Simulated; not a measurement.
Ga2S3 in space group Cc (No. 9; Pearson symbol mS20), the unnamed program at the PBE level (PAW), all energies at zero smearing, with the estimated change up to a 700 eV cutoff added, with one set of potentials and settings (totals compare only within such a set). Cell of 10 atoms (4 Ga, 6 S): -20551.159 eV.

```
element             reference phase  E (eV/atom)
-------  --------------------------  -----------
Ga        Cmce, 4 atoms in the cell   -3783.0209
S        Fddd, 32 atoms in the cell    -902.0599
```

Formation energy per atom, worked out: (-20551.159 − 4×(-3783.0209) − 6×(-902.0599))/10 = -0.672 eV/atom (-65 kJ per mol of atoms), at 0 K, without zero-point energy or fitted corrections.

The workflow started from a Materials Project entry (that database holds measured and hypothetical structures alike); the Crystallography Open Database files this formula in space group No. 9, but the cells were not matched. Whether it is the stable phase at ambient conditions was not checked. Symmetry was held in the PBE relaxation; whether a distortion lowers the energy is not shown. The references are the lowest solids computed at this level, not always the standard phases.

Potentials: the later of the program's two PAW sets.
